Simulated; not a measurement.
CuSn: stationary points along a deformation path

Method: DFT PBEsol, scalar-relativistic, plane waves, PAW. The runs took a 420 eV cutoff, a Γ-centred 12×12×12 mesh and Gaussian smearing (0.15 eV). No spin polarisation. Energies are free energies at this smearing, counted from the undisturbed cell; pressure is positive in compression.

The undisturbed cell (relaxed at this level; it needn't be the usual structure):

```xyz
4
Lattice="4.1200 0.0000 0.0000 -2.0600 3.5680 0.0000 0.0000 0.0000 4.9745" Properties=species:S:1:pos:R:3 pbc="T T T"
Cu    0.0000    0.0000    0.0000
Cu    0.0000    0.0000    2.4873
Sn    0.0000    2.3787    1.2436
Sn    2.0600    1.1893    3.7309
```

At fixed volume and fractional coordinates, lengths along (0.000, 0.000, 1.000) are scaled against those across it; ρ is that ratio over its starting value. V = 18.281 Å³/atom. Δσ is the stress along the axis less the mean stress across it (compression positive).

```csv
ρ,ΔE (meV/atom),Δσ (GPa),space group
0.800,260.2,30.28,P6_3/mmc
0.850,137.1,22.86,P6_3/mmc
0.920,35.2,11.21,P6_3/mmc
0.960,8.3,5.36,P6_3/mmc
1.000,0.0,0.18,P6_3/mmc
1.050,8.2,-4.41,P6_3/mmc
1.100,31.1,-8.42,P6_3/mmc
1.200,100.4,-11.63,P6_3/mmc
1.300,168.4,-10.13,P6_3/mmc
```

Problem. How does the stress give the slope of the energy, and where is the energy stationary?

Solution. Along the path d ln(length) is 2/3 d ln ρ on the axis and −1/3 d ln ρ across it, so dE/d ln ρ = −(2/3) V Δσ: the energy falls with ρ where Δσ is positive. Δσ vanishes or changes sign between ρ = 1.000 and 1.050, a minimum (near 1.00 by linear interpolation). Pairs of stationary points between two samples would go unseen, and could change a minimum read from distant neighbours into a maximum.

Problem. Integrate that slope from ρ = 1 to 0.850 by the trapezoid rule.

Solution. With V/N in Å³ and 1 eV/Å³ = 160.2 GPa the slopes at ρ = 1.000, 0.960, 0.920, 0.850 are -14, -407, -853, -1739 meV/atom per unit of ln ρ. The steps add 8.6 + 26.8 + 102.6 = 138.0 meV/atom, against 137.1 from the energies; the trapezoid rule misses the curvature of the slope within each step.

In a metal these slopes depend on the k mesh and the smearing.

Cost: 9 runs of about 3.7 core-minutes in all, on Arm Neoverse V1 (shared hosts).